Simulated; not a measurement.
## Field gradients of Ti3N2O3 from run to run

Cell of run 1: a computed structure from the Materials Project (it need not be an observed phase).

```cif
data_Ti3N2O3
_symmetry_space_group_name_H-M 'Cmcm'
_symmetry_Int_Tables_number 63
_cell_length_a 3.8262
_cell_length_b 9.7537
_cell_length_c 9.8403
_cell_angle_alpha 90.000
_cell_angle_beta 90.000
_cell_angle_gamma 90.000
loop_
_atom_site_label
_atom_site_type_symbol
_atom_site_symmetry_multiplicity
_atom_site_Wyckoff_symbol
_atom_site_fract_x
_atom_site_fract_y
_atom_site_fract_z
Ti1 Ti 4 c 0.5000 0.6992 0.7500
Ti2 Ti 8 f 0.5000 0.6434 0.4467
N N 8 f 0.5000 0.8077 0.9229
O11 O 4 c 0.5000 0.7486 0.2500
O12 O 8 f 0.5000 0.5450 0.6182
```

One atom of each set is listed; the run and its k-mesh use a cell of 16 atoms with edges of 5.24, 5.24, 9.84 Å.

All runs are DFT with the program (plane waves and PAW, scalar-relativistic unless spin–orbit coupling is named, Γ-centred meshes, Fermi–Dirac smearing where given) in this cell.

Run 1: PBE, atoms as given; 420 eV, 6×6×2 k-points, smearing 0.02 eV.
Run 2: r2SCAN, atoms as given; 500 eV, 6×6×2 k-points, smearing 0.02 eV.
Run 3: PBEsol, atoms as given; 420 eV, 6×6×2 k-points, smearing 0.02 eV.

| run | Ti1 V_zz (η) | N V_zz (η) | O11 V_zz (η) | O12 V_zz (η) |
| --- | --- | --- | --- | --- |
| 1 | -4.68 (0.48) | -0.75 (0.34) | -1.79 (0.28) | 1.74 (0.56) |
| 2 | -4.62 (0.49) | -0.72 (0.42) | -1.65 (0.40) | 1.66 (0.53) |
| 3 | ? | ? | ? | ? |

V_zz in 10²¹ V/m²; 4 of the 5 sets of like atoms are followed.

Q: Estimate the row of run 3.

A: Ti1: -4.56 (0.49); N: -0.73 (0.48); O11: -1.71 (0.18); O12: 1.67 (0.70). It lies nearest to run 1, from whose tensors on these sites it differs by 0.14 at most (largest principal value of the difference, on O11).

Run times: 3 timed runs behind this (inputs of 16 atoms) took 38 to 71 s of wall time each, on one thread of Arm Neoverse V1. Launch command: `dft run input.yaml --threads 1 --pin off --max-ram 2560MiB --backend cpu --events-out ev --progress --plain --runs-dir out`. The hosts were shared with other jobs. The program was a development build.
